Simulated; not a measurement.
AlZnNO in space group P3m1 (No. 156; Al on 1b, Zn on 1c, O on 1b, N on 1c) at seven volumes, r²SCAN (plane waves, PAW), shape and atoms relaxed at each. One row is withheld.

```tsv
V (Å³/atom)	P (GPa)	gap on the k-mesh (eV)
9.974	20.66	3.32
10.303	12.68	3.16
10.632	5.85	2.99
10.960	0.00	2.83
11.289	?	?
11.618	-9.31	2.53
11.947	-13.00	2.39
```

Problem. Fit the shown pressures and predict the withheld one.

Solution. Third-order Birch–Murnaghan: P = (3/2)B₀(x^(7/2) − x^(5/2))[1 + (3/4)(B′ − 4)(x − 1)] with x = (V₀/V)^(2/3). Least squares on the six rows gives V₀ = 10.961 Å³/atom, B₀ = 180.2 GPa, B′ = 4.13. At V = 11.289, x = 0.9805 and P = -5.00 GPa. The run itself gave -5.02 GPa.

Problem. Do the same for the gap.

Solution. A parabola in y = ln(V/V₀) gives E_g = 2.83 + (-5.2)y + (0)y² eV; at y = 0.0295 that is 2.68 eV. The run gave 2.68 eV.

The start of the workflow was typed in or built on a structure type; neither database checked (COD, Materials Project) lists it. Its standing as an ambient phase is unchecked. Symmetry was held in the r²SCAN relaxation; whether a distortion lowers the energy is not shown.

Potentials: the earlier of the program's two PAW sets. The files were generated under PBE; for other functionals the program regenerates the frozen cores, and for LDA and PBEsol the local potential too.
